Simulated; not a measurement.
A generated cell, not matched to a known phase here, of MgBiO4: I4₁/a, origin choice 1 (No. 88), tI24; a = 5.2919 Å, b = 5.2919 Å, c = 9.7963 Å, α = 90.00°, β = 90.00°, γ = 90.00°; Bi 4a (0.000, 0.000, 0.000); Mg 4b (0.000, 0.000, 0.500); O 16f (0.237, 0.289, 0.096). Computed with PBEsol (plane waves to 420 eV, PAW, scalar-relativistic). Element references, the lowest calculated here: Bi (R-3m), O (C2/m, ferromagnetic, forced by one molecule a cell; α-O2 is antiferromagnetic), Mg (P6₃/mmc); gases are represented by their molecular solids.

Total energies (eV/atom, σ → 0; comparable only within this code, potentials and settings):

```tsv
phase	E (eV/atom)
MgBiO4 (I4₁/a)	-2732.786
Bi (R-3m)	-12244.466
O (C2/m)	-558.299
Mg (P6₃/mmc)	-1912.053
MgO (Fm-3m)	-1237.937
```

Q: What is the formation energy of this I4₁/a form of MgBiO4 from the elements?

A: E_f = -2732.786 − [1 × (-1912.053) + 1 × (-12244.466) + 4 × (-558.299)] / 6 = -1.17 eV/atom (-7.0 eV per formula unit).

A lower structure of this composition may exist.

Static energies, no anion corrections, no zero-point energy. Values are rounded to 0.01 eV/atom. Not shown to be the ambient phase of their composition (a lower form may be missing, and a cell relaxed within its start's symmetry can be a saddle point): MgBiO4 (I4₁/a). Spin-orbit coupling is missing from these energies, which matters for elements this heavy. The compounds carry no spin polarisation.
